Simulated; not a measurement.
Starting cell, AlBO3 (space group R-3c):

```yaml
crystal:
  lattice:
    - [2.21901, 1.28115, 4.52168]
    - [-2.21901, 1.28115, 4.52168]
    - [0.00000, -2.56230, 4.52168]
  atoms:
    - { symbol: Al, position: [0.50000, 0.50000, 0.50000] }
    - { symbol: Al, position: [0.00000, 0.00000, 0.00000] }
    - { symbol: B, position: [0.75000, 0.75000, 0.75000] }
    - { symbol: B, position: [0.25000, 0.25000, 0.25000] }
    - { symbol: O, position: [0.75000, 0.44083, 0.05917] }
    - { symbol: O, position: [0.25000, 0.55917, 0.94083] }
    - { symbol: O, position: [0.05917, 0.75000, 0.44083] }
    - { symbol: O, position: [0.94083, 0.25000, 0.55917] }
    - { symbol: O, position: [0.44083, 0.05917, 0.75000] }
    - { symbol: O, position: [0.55917, 0.94083, 0.25000] }
```

The atoms are displaced by Q × the pattern below (from a DFPT mode at Γ, largest move 1; Q in Å), at fixed cell. It is one choice among 2 degenerate patterns.

| atom | x | y | z |
|---|---|---|---|
| B3 | 0.000 | -0.199 | 0.000 |
| B4 | 0.000 | 0.199 | 0.000 |
| O5 | 0.011 | -0.167 | 0.494 |
| O6 | -0.011 | 0.167 | -0.494 |
| O7 | -0.011 | -0.167 | 0.494 |
| O8 | 0.011 | 0.167 | -0.494 |
| O9 | 0.000 | -0.148 | -0.989 |
| O10 | 0.000 | 0.148 | 0.989 |

Atoms not listed stay in place.

The numbers are results of LDA (plane waves to 420 eV, PAW, scalar-relativistic), not measurements. k mesh 9×9×9 (Γ-centred), Fermi-Dirac smearing 0.05 eV. The energy includes the smearing's −TS. AlBO3 was relaxed with its symmetry unable to fall. The zero of ΔE is the undisplaced structure.

| Q (Å) | −dE/dQ from forces (eV/Å) | ΔE (eV/cell) |
|---|---|---|
| -0.100 | 3.783 | [?] |
| -0.083 | 3.137 | [?] |
| -0.067 | 2.499 | 0.0830 |
| -0.050 | 1.868 | 0.0466 |
| -0.033 | 1.243 | 0.0207 |
| -0.017 | 0.621 | [?] |
| 0.000 | 0.000 | 0.0000 |
| 0.017 | -0.621 | [?] |
| 0.033 | -1.243 | 0.0207 |
| 0.050 | -1.868 | 0.0466 |
| 0.067 | -2.499 | 0.0830 |
| 0.083 | -3.137 | [?] |
| 0.100 | -3.783 | [?] |

### Question
Complete the blanks.

### Answer

- -0.100, ΔE (eV/cell): 0.1876
- -0.083, ΔE (eV/cell): 0.1299
- -0.017, ΔE (eV/cell): 0.0052
- 0.017, ΔE (eV/cell): 0.0052
- 0.083, ΔE (eV/cell): 0.1299
- 0.100, ΔE (eV/cell): 0.1876

(For displaced atoms, the force is minus the slope of the energy, and its curvature is a force constant, which sets phonon frequencies.)
